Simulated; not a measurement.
Relaxing phosphorus (hcp)

All numbers below come from an electronic-structure code, DFT, RPBE, plane waves (420 eV) with PAW, scalar-relativistic. (PAW data from PBE, frozen cores regenerated.)

k-point mesh 13×13×7, Fermi-Dirac smearing 0.1 eV, no spin polarisation. Cell and atoms relax.

Starting structure:

```
P
1.0
     2.78186    0.00000    0.00000
    -1.39093    2.40916    0.00000
     0.00000    0.00000    4.54277
P
2
Cartesian
  0.0000 1.6061 1.1357
  1.3909 0.8031 3.4071
```

Task: What cell does the relaxation end in?

Result: P6_3/mmc with a = 3.307 Å, c = 3.243 Å (c/a = 0.981); 15.36 Å³ per atom against 15.22 at the start (0.9 %).


Task: How much energy does the relaxation gain?

Result: 426.3 meV per atom.

Path of the relaxation (the plane waves are chosen anew near the end, which can shift the energy a little):

```json
{"step": "0", "E − E(final) (meV/atom)": "426.31", "V (Å³/atom)": "15.223", "P (GPa)": "-2.88", "max force (eV/Å)": "0.000"}
{"step": "1", "E − E(final) (meV/atom)": "418.52", "V (Å³/atom)": "14.757", "P (GPa)": "-0.29", "max force (eV/Å)": "0.000"}
{"step": "2", "E − E(final) (meV/atom)": "412.44", "V (Å³/atom)": "14.561", "P (GPa)": "0.95", "max force (eV/Å)": "0.000"}
{"step": "3", "E − E(final) (meV/atom)": "401.62", "V (Å³/atom)": "14.458", "P (GPa)": "1.72", "max force (eV/Å)": "0.000"}
{"step": "4", "E − E(final) (meV/atom)": "357.21", "V (Å³/atom)": "14.593", "P (GPa)": "0.51", "max force (eV/Å)": "0.000"}
{"step": "5", "E − E(final) (meV/atom)": "270.19", "V (Å³/atom)": "14.467", "P (GPa)": "2.37", "max force (eV/Å)": "0.000"}
{"step": "6", "E − E(final) (meV/atom)": "155.32", "V (Å³/atom)": "14.342", "P (GPa)": "4.11", "max force (eV/Å)": "0.000"}
{"step": "7", "E − E(final) (meV/atom)": "48.09", "V (Å³/atom)": "14.374", "P (GPa)": "5.07", "max force (eV/Å)": "0.000"}
{"step": "8", "E − E(final) (meV/atom)": "28.44", "V (Å³/atom)": "14.848", "P (GPa)": "2.91", "max force (eV/Å)": "0.000"}
{"step": "9", "E − E(final) (meV/atom)": "13.20", "V (Å³/atom)": "15.298", "P (GPa)": "-0.86", "max force (eV/Å)": "0.000"}
{"step": "10", "E − E(final) (meV/atom)": "12.58", "V (Å³/atom)": "15.179", "P (GPa)": "-0.09", "max force (eV/Å)": "0.000"}
{"step": "11", "E − E(final) (meV/atom)": "12.57", "V (Å³/atom)": "15.165", "P (GPa)": "0.00", "max force (eV/Å)": "0.000"}
{"step": "12", "E − E(final) (meV/atom)": "0.82", "V (Å³/atom)": "15.165", "P (GPa)": "0.92", "max force (eV/Å)": "0.000"}
{"step": "13", "E − E(final) (meV/atom)": "0.03", "V (Å³/atom)": "15.355", "P (GPa)": "0.02", "max force (eV/Å)": "0.000"}
{"step": "14", "E − E(final) (meV/atom)": "0.03", "V (Å³/atom)": "15.357", "P (GPa)": "0.00", "max force (eV/Å)": "0.000"}
{"step": "15", "E − E(final) (meV/atom)": "0.00", "V (Å³/atom)": "15.357", "P (GPa)": "0.01", "max force (eV/Å)": "0.000"}
```

Timing: the RPBE relaxation behind this (2 atoms in its input) needed 5.7 s of wall time on 2 threads of AMD EPYC 9R45 (Zen 5). The host was shared, and the program was a development build.
